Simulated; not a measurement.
The relaxed structure here is a generated cell of GaAs: the first start was made by placing the elements on the sites of a structure type, and the end was not matched to a known phase here, so it may be hypothetical. Known forms of GaAs include space group No. 216.

A relaxed structure of GaAs. Space group Cmcm (No. 63). Calculation: PBE (plane waves to 420 eV, PAW, scalar-relativistic).

Space group Cmcm (No. 63); a = 3.799 Å, b = 7.160 Å, c = 13.585 Å, α = 90.00°, β = 90.00°, γ = 90.00°

```tsv
atom	site	symmetry	x	y	z
Ga	8f	m..	0.0000	0.5563	0.1567
As	8f	m..	0.0000	0.2411	0.0804
```
(The calculation used a cell of 8 atoms; values per cell refer to that cell.)

```json
{
  "volume_per_atom": "23.09 Å³",
  "band_gap": "zero (metallic)",
  "Density of states at the Fermi level": "about 0.42 states/eV/atom (0.05 eV Fermi–Dirac broadening, 14×14×4 k-mesh)",
  "shortest_distances": "As–Ga 2.48 Å; Ga–Ga 2.53 Å; As–As 2.90 Å",
  "k-mesh": "14×14×4"
}
```

Band energies at high-symmetry points (eV from the Fermi level; labels of this space group; no spin-orbit coupling), from −5 eV up to 4.6 eV:

```csv
point,energies
Γ,-4.71 -4.02 -1.32 -1.27 -0.95 -0.94 -0.85 -0.51 -0.21 -0.18 0.81 1.13 1.23 1.86 1.88 2.69 3.35 3.85 4.13 4.17 4.37
Y,-3.44 -2.92 -2.45 -2.10 -1.89 -0.87 -0.69 -0.58 -0.10 -0.07 2.17 2.52 3.32 3.36 4.47 4.56
C0,-4.29 -3.91 -3.90 -3.27 -2.59 -2.09 -0.90 -0.52 -0.50 -0.08 2.77 3.02 3.21 4.33
Σ0,-4.29 -3.91 -3.90 -3.27 -2.59 -2.09 -0.90 -0.52 -0.50 -0.08 2.77 3.02 3.21 4.33
Z,-2.52 -2.52 -1.22 -1.22 -0.90 -0.90 -0.33 -0.33 0.72 0.72 0.97 0.97 1.88 1.88 3.03 3.03 4.02 4.02 4.03 4.03
A0,-4.14 -4.14 -3.59 -3.59 -1.96 -1.96 -1.42 -1.42 0.10 0.10 3.14 3.14 3.66 3.66
E0,-4.14 -4.14 -3.59 -3.59 -1.96 -1.96 -1.42 -1.42 0.10 0.10 3.14 3.14 3.66 3.66
T,-3.13 -3.13 -2.00 -2.00 -1.92 -1.92 -0.34 -0.34 -0.15 -0.15 2.34 2.34 3.75 3.75 4.28 4.28
```

No spin polarisation in the result.

The run could not lose the symmetry of its start, so the end can be a saddle point.

It was reached from a disturbed copy of a P6₃/mmc (No. 194) cell, against which it lies -0.03 eV/atom.
